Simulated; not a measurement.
Starting cell, WSi2 (space group P6_222):

```
CELL_PARAMETERS angstrom
      4.55091     0.00000     0.00000
     -2.27546     3.94120     0.00000
      0.00000     0.00000     6.56618
ATOMIC_POSITIONS crystal
  Si 0.83613 0.67225 0.50000
  Si 0.16387 0.83613 0.83333
  Si 0.32775 0.16387 0.16667
  Si 0.16387 0.32775 0.50000
  Si 0.83613 0.16387 0.83333
  Si 0.67225 0.83613 0.16667
  W  0.00000 0.50000 0.16667
  W  0.50000 0.00000 0.50000
  W  0.50000 0.50000 0.83333
```

The atoms are displaced by Q × the pattern below (from a DFPT mode at Γ, largest move 1; Q in Å), at fixed cell.

```csv
atom,x,y,z
Si1,-0.896,0.000,0.444
Si2,-0.448,-0.776,0.444
Si3,0.448,-0.776,0.444
Si4,0.896,0.000,0.444
Si5,0.448,0.776,0.444
Si6,-0.448,0.776,0.444
W7,0.000,0.000,-0.136
W8,0.000,0.000,-0.136
W9,0.000,0.000,-0.136
```

Computed with LDA (plane waves to 420 eV, PAW, scalar-relativistic). k mesh 8×8×5 (Γ-centred), Fermi-Dirac smearing 0.05 eV. Energies are smeared free energies. With partly filled bands, energies and forces of such displacements shift with the k mesh and the smearing. At this level the bands of WSi2 touch or barely overlap. Spin-orbit coupling is left out, though W is heavy. This structure of WSi2 comes from the Materials Project and wasn't matched to a measured cell, so whether it has been observed is unchecked; the measured ambient cells at hand have space group No. 139. WSi2 is run without spin polarisation. WSi2 was relaxed with its symmetry unable to fall. The zero of ΔE is the undisplaced structure. The last digit holds for this mesh only.

```json
[
 {"Q (Å)": "-0.1000", "ΔE (meV/cell)": "466.7"},
 {"Q (Å)": "-0.0833", "ΔE (meV/cell)": "322.4"},
 {"Q (Å)": "-0.0667", "ΔE (meV/cell)": "205.5"},
 {"Q (Å)": "-0.0500", "ΔE (meV/cell)": "115.2"},
 {"Q (Å)": "-0.0333", "ΔE (meV/cell)": "withheld"},
 {"Q (Å)": "-0.0167", "ΔE (meV/cell)": "12.8"},
 {"Q (Å)": "0.0000", "ΔE (meV/cell)": "0.0"},
 {"Q (Å)": "0.0167", "ΔE (meV/cell)": "12.8"},
 {"Q (Å)": "0.0333", "ΔE (meV/cell)": "withheld"},
 {"Q (Å)": "0.0500", "ΔE (meV/cell)": "115.2"},
 {"Q (Å)": "0.0667", "ΔE (meV/cell)": "205.5"},
 {"Q (Å)": "0.0833", "ΔE (meV/cell)": "322.4"},
 {"Q (Å)": "0.1000", "ΔE (meV/cell)": "466.7"}
]
```

Fit an even polynomial form (powers 2, 4) to the given rows and predict ΔE at Q = 0.0333.

Least squares on the 11 given rows: ΔE = (45880)·Q² + (79850)·Q⁴, in meV/cell with Q in Å; root-mean-square residual 0.12 meV/cell. At 0.0333 the fit gives 51.0 meV/cell; the calculation gives 51.1 meV/cell, so the interpolation is off by -0.1 (-0.2 %). The quadratic term alone would give 50.9 meV/cell.

(For displaced atoms, the force is minus the slope of the energy, and its curvature is a force constant, which sets phonon frequencies.)
